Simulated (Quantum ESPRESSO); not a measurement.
```xyz
4
Lattice="2.0863 1.2045 6.9495 -2.0863 1.2045 6.9495 0.0000 -2.4091 6.9495" Properties=species:S:1:pos:R:3 pbc="T T T"
K      0.0000     0.0000    10.4242
Na     0.0000     0.0000     0.0000
Cl     0.0000     0.0000    15.4776
Cl     0.0000     0.0000     5.3709
```
The cell was made here from a computed Materials Project entry: Cl3 and its equivalents moved by 0.04 Å along (0.00, 0.00, 1.00), space group kept. The parent is KNaCl2 in R-3m; whether this form has been observed was not checked. Stability against distortions was not tested.

A lattice sum over point charges, one formal value an element (K +1, Na +1, Cl -1), with no Sternheimer factor, costs far less than a self-consistent run. Taken along the main axis of each site's self-consistent tensor, it gives:

```tsv
site	V along that axis, point charges (a.u.)
K (atom 1)	-0.006
Na (atom 2)	0.005
```

**Question.** How do the values of a PBE PAW density (pw.x of a modified build of Quantum ESPRESSO, JTH datasets) with the all-electron reconstruction of Petrilli and co-workers compare?

**Answer.** 
| site | Vzz, PAW (a.u.) | PAW over point charges |
|---|---|---|
| K | -0.098 | 17 |
| Na | 0.021 | 4.4 |
  Cores are frozen. Against all-electron runs on small test molecules, this scheme's |Vzz| missed by +10 % on K. Na had no test against all-electron runs.
